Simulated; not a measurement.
According to the unnamed program at the PBEsol level (PAW), Cd2SnO4 in the orthorhombic phase (Pbam; Cd on 4h, Sn on 2a, O on 4g, O on 4h) relaxes to a = 5.571 Å, b = 9.930 Å, c = 3.199 Å. Cd has 6 nearest neighbours from 2.26 Å (trigonal prismatic); Sn has 6 nearest neighbours from 2.06 Å (octahedral). Against the elements it lies at -1.35 eV/atom, with no fitted shifts.

The Kohn–Sham gap is 0.48 eV (smallest direct gap 0.50 eV). HSE06 on the same cell gives 2.03 eV. Gap from PBEsol with spin–orbit coupling: 0.48 eV. The electron mass is 0.12, 0.14, 0.15 mₑ (principal values).

An equation-of-state fit gives a bulk modulus of 145 GPa. The elastic constants imply a Debye temperature near 358 K. Bader charges are Cd +1.21, Sn +2.35, O -1.21 to -1.17 e.

The workflow started from a Materials Project entry (that database holds measured and hypothetical structures alike); the Crystallography Open Database files this formula in space group No. 55, but the cells were not matched. Whether it is the stable phase at ambient conditions was not checked. Symmetry was held in the PBEsol relaxation; its stability against distortions is not shown here. The references are the lowest solids computed at this level, not always the standard phases (solids in place of the gases). Scalar-relativistic: spin–orbit coupling is off unless named, which matters more the heavier the elements.

Potentials: the later of the program's two PAW sets.
